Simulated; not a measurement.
## Bi2Te2Pb2S3: 209Bi NMR of the central transition

Cell: an entry of the Crystallography Open Database (COD; perhaps a calculated or model structure), its atoms then relaxed with PBE in this cell.

Space group P-3m1 (No. 164); a = 4.2579, c = 16.9431 Å, γ = 120.00°.

| site | Wyckoff | site symmetry | x | y | z |
| --- | --- | --- | --- | --- | --- |
| Bi | 2c | 3m. | 0.0000 | 0.0000 | 0.1954 |
| Te | 2d | 3m. | 0.3333 | 0.6667 | 0.9104 |
| Pb | 2d | 3m. | 0.3333 | 0.6667 | 0.6010 |
| S7 | 2d | 3m. | 0.3333 | 0.6667 | 0.2988 |
| S9 | 1b | -3m. | 0.0000 | 0.0000 | 0.5000 |

One atom of each set is listed.

Computed with an electronic-structure code: DFT, r2SCAN, plane waves and PAW, scalar-relativistic, 500 eV cutoff, Γ-centred 8×8×2 k-points, Fermi–Dirac smearing 0.02 eV.

209Bi has I = 9/2 and Q = -516.0 mb (Pyykkö 2018); at 18.8 T its Larmor frequency is ν₀ = 130.9 MHz (from the bare nuclear moment; shielding lowers the observed one by a per cent or two). Only the quadrupole interaction is simulated: positions count from each site's isotropic chemical shift, and J coupling is left out, as are shift anisotropy and dipolar coupling, which fast spinning averages.

(1) Give C_Q, η, the quadrupolar product P_Q = |C_Q|(1 + η²/3)^½, the second-order isotropic shift and the breadth of the pattern (fast magic-angle spinning) for each Bi site.

## Answers

(1) 

```csv
site,first shell,C_Q (MHz),η,P_Q (MHz),δ_QIS (ppm),breadth (kHz)
Bi,"3 S at 3.02 Å, 3 Te at 3.04 Å",8.28,0.00,8.28,-5.56,1.56
```

δ_QIS = −(ν_Q²/30ν₀²)[I(I+1) − 3/4](1 + η²/3) × 10⁶ ppm with ν_Q = 3|C_Q|/[2I(2I−1)]; it falls as 1/B₀² in ppm, and the breadth as 1/B₀ in kHz.

An axis of threefold or higher order runs through Bi, so V_zz lies along it and η is zero.

Spin–orbit coupling is left out, which by the program's warning shifts gradients at and beside heavy atoms such as Bi by some per cent, and by up to a factor of two. Newer work puts Q(²⁰⁹Bi) near −420 mb, which would lower these couplings by about a fifth. With a gap of 0.6 eV on this mesh, small gradients can still move by 0.1 × 10²¹ V/m² or more as the k-mesh gets denser.

Run time: the run behind this (9 atoms in its input) took 63 s (wall time) on one thread of Arm Neoverse V2, with a peak memory of 1.2 GiB. Command: `dft run input.yaml --threads 1 --pin off --max-ram 3072MiB --backend cpu --events-out ev --progress --plain --runs-dir out`. The host was shared, and the program was a development build.
